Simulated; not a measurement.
# Collinear states of KRhO$_{3}$

Computed with an electronic-structure code, DFT r2SCAN, scalar-relativistic, plane waves, PAW.

```
K Rh O
1.0
     3.99158    0.00000    0.00000
     0.00000    3.99158    0.00000
     0.00000    0.00000    3.99158
K Rh O
1 1 3
Direct
  0.00000 0.00000 0.00000
  0.50000 0.50000 0.50000
  0.50000 0.50000 0.00000
  0.50000 0.00000 0.50000
  0.00000 0.50000 0.50000
```

The plane-wave cutoff is 500 eV, the Γ-centred k-mesh is 10×10×10 and the occupation rule is Gaussian smearing, 0.1 eV. The list of starting moments (μB, in atom order) is 0 1 1 1 1. The check for lower electronic states after the SCF is off.

All runs keep this geometry, which isn't relaxed for the lowest state (largest force there 0.000 eV/Å, pressure -7.5 GPa) and needn't be a stable compound; relaxing each order would shift the differences by some 10 meV/atom, going by the pressures and a bulk modulus of about 150 GPa. Signs run over the atoms with starting moments. r2SCAN tends to overstate moments in metals, so a weak moment here may be absent in the real material. Site moments are spin moments in atom-centred spheres that scale with the neighbour distance. The states are those that the runs reached from these starts; a lower one can exist.

Starts tried: no spin; ferromagnetic; ferrimagnetic in the cell, signs +++-. Which state comes out lowest, and what are the moments?

The lowest state is ferromagnetic, reached from the start “ferromagnetic” and the start “ferrimagnetic in the cell, signs +++-”, with site moments (μB) Rh +1.18, O +0.37 (×3).

```
                                start ends energy above lowest (meV/atom) site moments (μB) gap on mesh (eV) P (GPa)
                              no spin non-magnetic                            74.2          none over 0.05             metal     -9.7
                        ferromagnetic ferromagnetic                            0.00  Rh +1.18, O +0.37 (×3) metal     -7.5
ferrimagnetic in the cell, signs +++-  ferromagnetic                            0.00  Rh +1.18, O +0.37 (×3) metal     -7.5
```

Symmetry holds off the tilts and polar distortions that many cubic perovskites undergo.

Cost: 3 runs of about 1.2 core-minutes in all, on AMD EPYC 9R45 (Zen 5) (shared hosts).